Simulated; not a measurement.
A relaxation computed with an electronic-structure code, from input to last step.

```yaml
crystal:
  lattice:
    - [3.5314669767, 0.0, 0.0]
    - [0.0, 3.5314669767, 0.0]
    - [0.0, 0.0, 3.5314669767]
  atoms:
    - { symbol: Zn, position: [0.0, 0.0, 0.0] }
    - { symbol: Ni, position: [0.0, 0.5, 0.5], spin: 0.49 }
    - { symbol: Ni, position: [0.5, 0.0, 0.5], spin: 0.49 }
    - { symbol: Ni, position: [0.5, 0.5, 0.0], spin: 0.49 }
basis:
  ecutwfc: 420
kpoints:
  mp_grid: { grid: [6, 6, 6] }
hamiltonian:
  xc: pbe
scf:
  occupations: { method: gaussian, width: 0.1 }
  lower_state_search: "off"
output:
  forces: true
  stress: true
  eigenvalues: true
  populations: true
magnetization:
  spin_polarized: true
relax:
  adjacent_minimum: "off"
  f_tol: 0.04
  max_steps: 70
  cell: { stress_tol: 0.4 }
```

```bash
dft run input.yaml --threads 1 --pin off --max-ram 2560MiB --backend cpu --events-out ev --progress --plain --runs-dir out
```

The calculation used DFT PBE, scalar-relativistic, plane waves, PAW.

Of 4 frames 4 are shown, positions in Å and forces in eV/Å; the SCF threshold varies from step to step. Steps run on the plane waves of an earlier cell, with a Pulay correction in the pressure. The basis is chosen afresh for the last frame, the zero of the energies, and at times for earlier ones too; energy and pressure step there, also at an unchanged geometry.

```xyz
4
Lattice="3.5315 0.0000 0.0000 0.0000 3.5315 0.0000 0.0000 0.0000 3.5315" Properties=species:S:1:pos:R:3:forces:R:3 pbc="T T T" step=1 free_energy_over_end_meV_per_atom=10.25 pressure_GPa=7.57
Zn    0.0000    0.0000    0.0000    0.0000    0.0000    0.0000
Ni    0.0000    1.7657    1.7657    0.0000    0.0000    0.0000
Ni    1.7657    0.0000    1.7657    0.0000    0.0000    0.0000
Ni    1.7657    1.7657    0.0000    0.0000    0.0000    0.0000
4
Lattice="3.5551 0.0000 0.0000 0.0000 3.5551 0.0000 0.0000 0.0000 3.5551" Properties=species:S:1:pos:R:3:forces:R:3 pbc="T T T" step=2 free_energy_over_end_meV_per_atom=2.65 pressure_GPa=3.63
Zn    0.0000    0.0000    0.0000    0.0000    0.0000    0.0000
Ni    0.0000    1.7776    1.7776    0.0000    0.0000    0.0000
Ni    1.7776    0.0000    1.7776    0.0000    0.0000    0.0000
Ni    1.7776    1.7776    0.0000    0.0000    0.0000    0.0000
4
Lattice="3.5775 0.0000 0.0000 0.0000 3.5775 0.0000 0.0000 0.0000 3.5775" Properties=species:S:1:pos:R:3:forces:R:3 pbc="T T T" step=3 free_energy_over_end_meV_per_atom=0.25 pressure_GPa=0.25
Zn    0.0000    0.0000    0.0000    0.0000    0.0000    0.0000
Ni    0.0000    1.7887    1.7887    0.0000    0.0000    0.0000
Ni    1.7887    0.0000    1.7887    0.0000    0.0000    0.0000
Ni    1.7887    1.7887    0.0000    0.0000    0.0000    0.0000
4
Lattice="3.5775 0.0000 0.0000 0.0000 3.5775 0.0000 0.0000 0.0000 3.5775" Properties=species:S:1:pos:R:3:forces:R:3 pbc="T T T" step=4 free_energy_over_end_meV_per_atom=0.00 pressure_GPa=0.23
Zn    0.0000    0.0000    0.0000    0.0000    0.0000    0.0000
Ni    0.0000    1.7887    1.7887    0.0000    0.0000    0.0000
Ni    1.7887    0.0000    1.7887    0.0000    0.0000    0.0000
Ni    1.7887    1.7887    0.0000    0.0000    0.0000    0.0000
```

Time: 15 s on 1 thread of AMD EPYC 7B13 (Zen 3), on a shared host, peak memory 0.43 GiB.

The k mesh is coarse.